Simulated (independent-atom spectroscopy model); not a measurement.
Calculated for a thin film: kinematic factor at the mean atomic weight, Rutherford cross section in the laboratory frame with L'Ecuyer screening, area = atoms × cross section. Energy loss, isotope splitting and nuclear resonances are left out, resolution is ideal, and atoms about as light as the ion give no peak. Conditions: 2 MeV ⁴He ions, scattering angle 150°.

Problem. Which composition gives this spectrum?

| energy (keV) | relative intensity |
| --- | --- |
| 1854 | 38.6 |
| 1875 | 100.0 |

In this model the signal per atom, relative to the largest, is 0.773 for the peak at 1854, 1.00 for the peak at 1875.

A. ThAu
B. Th₂Au
C. ThAu₂
D. ThAu₃

Solution. B. Assignments: 1854 Au, 1875 Th. Intensity over signal per atom gives Au 38.6/0.773 ≈ 50, Th 100.0/1.00 ≈ 100, in the ratio 1 : 2.
